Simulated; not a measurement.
Here is the system:

CaClF:
Space group P4/nmm, origin choice 1 (No. 129); a = b = 3.866 Å, c = 6.875 Å, α = β = γ = 90.00°

```tsv
atom	site	symmetry	x	y	z
Ca	2c	4mm	0.5000	0.0000	0.1932
Cl	2c	4mm	0.0000	0.5000	0.3533
F	2a	-4m2	0.0000	0.0000	0.0000
```

This is the r²SCAN-relaxed structure.

All from the unnamed program at the r²SCAN level (PAW), unless another level is named. Estimate the HSE06 gap on the r²SCAN cell.

7.29 eV.

What about the band gap?

6.28 eV (smallest direct gap 6.29 eV).

And the weight of the valence-edge state by species (Voronoi cells)?

Cl 86 %, F 10 %, Ca 4 %.

Next, the valence-band maximum?

on the M–Γ line, 77 % of the way from M.

The workflow started from a Materials Project entry (that database holds measured and hypothetical structures alike); the Crystallography Open Database files this formula in space group No. 129, but the cells were not matched. Its standing as an ambient phase is unchecked. The r²SCAN relaxation kept the symmetry of its start; its stability against distortions is not shown here.

Potentials: the later of the program's two PAW sets.
